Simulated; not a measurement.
A starting guess for C:

```xyz
2
Lattice="1.0906 0.6297 2.0224 -1.0906 0.6297 2.0224 0.0000 -1.2593 2.0224" Properties=species:S:1:pos:R:3 pbc="T T T"
C      0.0000     0.0000     1.3806
C      0.0000     0.0000     4.6868
```

What pressure and largest force component does plane-wave PAW PBEsol find here?

187.7 GPa and 3.28 eV/Å.

Cell and atoms are relaxed under the start's symmetry. What changes?

The volume grows by 129.8 % and the energy changes by -2970 meV/atom; space group R-3m. The atoms end in flat graphene sheets stacked ABC, as in rhombohedral graphite. PBEsol has no dispersion term, so the sheet spacing, and with it the volume, is not reliable. Structure at the end of this relaxation, on a 13×13×13 k-mesh:
```xyz
2
Lattice="1.2294 0.7098 3.6569 -1.2294 0.7098 3.6569 0.0000 -1.4196 3.6569" Properties=species:S:1:pos:R:3 pbc="T T T"
C      0.0000     0.0000     1.8283
C      0.0000     0.0000     9.1424
```

The cell is a constructed one: a structure type filled with these elements; the Crystallography Open Database files this formula in space group No. 166, but the cells were not matched. It is not the phase usual at ambient conditions (space group No. 194, 227). Symmetry was held in the PBEsol relaxation; whether a distortion lowers the energy is not shown.

Potentials: the later of the program's two PAW sets.
